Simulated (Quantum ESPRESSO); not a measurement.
Field gradients of LiGaH$_{4}$ from PBE PAW (JTH datasets; density from pw.x of a modified build of Quantum ESPRESSO, gradients reconstructed from it by a script). The input of pw.x:

```
&CONTROL
  calculation = 'scf'
  prefix = 'x'
  pseudo_dir = './pseudo'
  outdir = './out'
  tprnfor = .true.
/
&SYSTEM
  ibrav = 0
  nat = 12
  ntyp = 3
  ecutwfc = 60
  ecutrho = 240
  occupations = 'fixed'
  nbnd = 24
/
&ELECTRONS
  conv_thr = 1e-11
/
ATOMIC_SPECIES
Li 6.940 Li.GGA_PBE-JTH.UPF
Ga 69.723 Ga.GGA_PBE-JTH.UPF
H 1.008 H.GGA_PBE-JTH.UPF
CELL_PARAMETERS angstrom
    3.212350000000    -3.464435000000     0.000000000000
    3.212350000000     3.464435000000     0.000000000000
    0.000000000000     0.000000000000     6.089690000000
ATOMIC_POSITIONS crystal
Li     0.573670000000     0.426330000000     0.750000000000
Li     0.426330000000     0.573670000000     0.250000000000
Ga     0.177730000000     0.822270000000     0.750000000000
Ga     0.822270000000     0.177730000000     0.250000000000
H      0.324160000000     0.675840000000     0.547230000000
H      0.675840000000     0.324160000000     0.452770000000
H      0.675840000000     0.324160000000     0.047230000000
H      0.324160000000     0.675840000000     0.952770000000
H      0.848370000000     0.750490000000     0.750000000000
H      0.151630000000     0.249510000000     0.250000000000
H      0.750490000000     0.848370000000     0.250000000000
H      0.249510000000     0.151630000000     0.750000000000
K_POINTS automatic
5 5 4 0 0 0
```
The geometry is a computed Materials Project entry, not a measured one. It is LiGaH4 in Cmcm; whether this form has been observed was not checked. Stability against distortions was not tested. Forces on the atoms reach 0.13 eV/Å at this level.

Vzz is the sum of three terms, each taken along its main axis: the smooth valence density, the ions (nucleus and frozen core) with the augmentation charges of all other spheres, and the all-electron minus smooth density in the atom's own sphere. The split hangs on the datasets.  Cores are frozen. Against all-electron runs on small test molecules, this scheme's |Vzz| missed by −8 % on Ga, −3 to +1 % on H.

```json
[
 {"site": "Ga (atoms 3, 4)", "smooth valence density": "0.035", "ions and other spheres": "-0.028", "own sphere": "…", "Vzz (a.u.)": "…"},
 {"site": "H1 (atoms 5, 6, 7, 8)", "smooth valence density": "-0.266", "ions and other spheres": "0.382", "own sphere": "…", "Vzz (a.u.)": "…"},
 {"site": "H2 (atoms 9, 10, 11, 12)", "smooth valence density": "-0.290", "ions and other spheres": "0.414", "own sphere": "…", "Vzz (a.u.)": "…"}
]
```

### Question
Fill in the missing entries.

### Answer

- Ga (atoms 3, 4), own sphere: 0.434
- Ga (atoms 3, 4), Vzz (a.u.): 0.441
- H1 (atoms 5, 6, 7, 8), own sphere: 0.000
- H1 (atoms 5, 6, 7, 8), Vzz (a.u.): 0.115
- H2 (atoms 9, 10, 11, 12), own sphere: 0.000
- H2 (atoms 9, 10, 11, 12), Vzz (a.u.): 0.124
